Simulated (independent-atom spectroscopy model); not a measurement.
Calculated thin-foil intensities (RBEB ionisation, xraylib yields and rates) for an ideal detector. Only a fixed set of main lines is modelled (Kα, Kβ; from Sc Lℓ, Lη, Lα, Lβ1-4,6,15, Lγ1-3; from Gd Mα and Mβ, which are rough), and Siegbahn partners within 80 eV are merged at their weighted mean. Lines under 0.5 % are left out. Conditions: 200 keV beam, spectrum up to 10 keV.

Question: Which composition gives this spectrum?

```
energy (keV)  relative intensity
       0.392                48.2
       0.500                 1.8
       0.510                0.54
       0.572                11.5
       0.581                 3.6
       0.652                0.81
       3.954                 3.9
       4.331                 1.2
       4.465               100.0
       4.827                44.6
       4.897                17.6
       4.994                0.87
       5.157                15.8
       5.412                22.5
       5.531                 7.2
       5.804                 4.0
       5.947                 2.9
```

In this model the signal per atom, relative to the largest, is 0.428 for the peak at 0.392, 1.00 for the peak at 5.412, 0.888 for the peak at 4.465.

A. Ba₃CrN₃
B. BaCrN₂
C. Ba₂CrN₃
D. Ba₅CrN₅

Answer: D. Assignments: 0.392 N Kα1,2, 0.500 Cr Lℓ, 0.510 Cr Lη, 0.572 Cr Lα1,2, 0.581 Cr Lβ1, 0.652 Cr Lβ3,4, 3.954 Ba Lℓ, 4.331 Ba Lη, 4.465 Ba Lα1,2, 4.827 Ba Lβ1, 4.897 Ba Lβ3,4, 4.994 Ba Lβ6, 5.157 Ba Lβ2,15, 5.412 Cr Kα1,2, 5.531 Ba Lγ1, 5.804 Ba Lγ2,3, 5.947 Cr Kβ1,3. Intensity over signal per atom gives N 48.2/0.428 ≈ 110, Cr 22.5/1.00 ≈ 23, Ba 100.0/0.888 ≈ 110, in the ratio 5 : 1 : 5.
